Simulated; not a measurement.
## AuPt2 as a free-standing sheet: computed properties

AuPt2:
```
AuPt2
1.0
    4.53336     0.00000     0.00000
   -2.26668     3.92601     0.00000
    0.00000     0.00000    26.00000
Au Pt
1 2
Direct
  0.00000   0.00000   0.50000
  0.33333   0.66667   0.50000
  0.66667   0.33333   0.50000
```
The layer is periodic in x and y and isolated along z.

Method: plane-wave PAW r²SCAN+D4. Lattice and atoms are relaxed at this level; other levels are named.

Structure:

In-plane lattice: a = 4.533 Å
Distance between the outermost nuclei: 0.00 Å

Electronic structure:

- Electronic character = metallic
- Work function = 6.47 eV
- Gap with spin–orbit coupling = none

Space group P6/mmm. The layer was typed in or built on a layer type; whether it exists free-standing was not checked. It is flat by the symmetry kept. The cell was relaxed with r²SCAN+D4 under the symmetry of its start; its stability against distortions is not shown here. The run is not spin-polarised. The pairwise dispersion correction was not fitted to metals. Spin–orbit coupling is left out wherever it is not named.

Potentials: the later of the program's two PAW sets.
